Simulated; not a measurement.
ZnF₂ (rutile), relaxed with r²SCAN (plane waves, PAW): a = b = 4.702 Å, c = 3.127 Å, α = β = γ = 90.00°.

| Item | Result |
|---|---|
| gap (eV) | 4.28 |
| B₀ by P(V) fit (GPa) | 114 |

Question: The same phase is relaxed and computed with HSE06 in the same code. What are the cell and these values now?

Answer: a = b = 4.7405 Å, c = 3.1422 Å, α = β = γ = 90.00°.

* **gap (eV)**: 6.10
* **B₀ by P(V) fit (GPa)**: 102

All cells were relaxed under the symmetry of their starts (and spin orders); stability against distortions was not tested throughout.

Potentials: the later of the program's two PAW sets.

The program is a plane-wave DFT code.
